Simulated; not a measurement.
With the unnamed program at the PBE level (PAW), ZrW2 in the cubic Laves (MgCu2 type) structure (Fd-3m) relaxes to a = 7.654 Å. Its formation energy from the elements is -0.15 eV/atom, with no fitted shifts.

Electronic character: metallic (no gap).

The bulk modulus is 213 GPa.

The workflow started from an entry of the Crystallography Open Database (COD). Whether it is the stable phase at ambient conditions was not checked. The cell was relaxed with PBE under the symmetry of its start; its stability against distortions is not shown here. The run is not spin-polarised. The references are the lowest solids computed at this level, not always the standard phases. Scalar-relativistic: spin–orbit coupling is off unless named, which matters more the heavier the elements.

Potentials: the later of the program's two PAW sets.
